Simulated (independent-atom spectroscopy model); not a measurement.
X-ray reflectivity of TiN / Al₂O₃

Model calculation of the specular X-ray reflectivity by Parratt recursion with Névot-Croce roughness and Henke factors; no beam divergence or background; θ is the grazing angle of incidence, not 2θ. Photon energy 17479.3 eV; layers from the top.

```csv
layer,density (g/cm³),thickness (nm),roughness of its top (nm)
TiN,5.17,5.12,0.6
Al₂O₃,3.95,substrate,0.77
```

| θ (°) | log₁₀ R |
| --- | --- |
| 0.1 | -0.01 |
| 0.15 | -0.69 |
| 0.2 | -1.34 |
| 0.25 | -1.84 |
| 0.3 | -2.32 |
| 0.35 | -2.81 |
| 0.4 | -3.25 |
| 0.45 | -3.53 |
| 0.5 | -3.68 |
| 0.55 | -3.82 |
| 0.6 | -4.02 |
| 0.65 | -4.27 |
| 0.7 | -4.57 |
| 0.75 | -4.89 |
| 0.8 | -5.16 |
| 0.85 | -5.36 |
| 0.9 | -5.53 |
| 0.95 | -5.72 |
| 1 | -5.94 |
| 1.05 | -6.19 |
| 1.1 | -6.47 |
| 1.15 | -6.75 |
| 1.2 | -7.01 |
| 1.25 | -7.25 |
| 1.3 | -7.49 |
| 1.35 | -7.73 |
| 1.4 | -8.00 |
| 1.45 | -8.28 |
| 1.5 | -8.57 |
| 1.55 | -8.87 |

The reflectivity stays below one half from 0.15° on. Away from its ends the grid shows no minima deeper than 0.02 in log₁₀ R, and log₁₀ R is -8.9 at 1.55°.
